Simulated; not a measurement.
An input:

Input:
```yaml
crystal:
  lattice:
    - [0.0, 2.4150546333, 2.4150546333]
    - [2.4150546333, 0.0, 2.4150546333]
    - [2.4150546333, 2.4150546333, 0.0]
  atoms:
    - { symbol: Ca, position: [0.0, 0.0, 0.0] }
    - { symbol: O, position: [0.5, 0.5, 0.5] }
kpoints:
  mp_grid: { grid: [10, 10, 10] }
basis: { xc_grid: 2 }
hamiltonian:
  xc: pbe
  pseudopotentials: { paw: { folder: ./paw }, kind: paw }
scf:
  occupations: { method: gaussian, width: 0.01 }
relax:
  f_tol: 0.01
  max_steps: 60
  cell: { stress_tol: 0.015 }
output: { eigenvalues: true }
```

Question: How many symmetry operations and irreducible k-points will the run report?

Answer: 48 operations, 47 of 1000 k-points.

Question: With a cutoff of 420 eV, how many plane waves at Γ?

Answer: 537.

It took about 4 core-seconds (a rough figure) on shared server cores.

Space group Fm-3m (rock salt). The PBE relaxation kept the symmetry of its start.

Potentials: the earlier of the program's two PAW sets.

The program is a plane-wave DFT code.
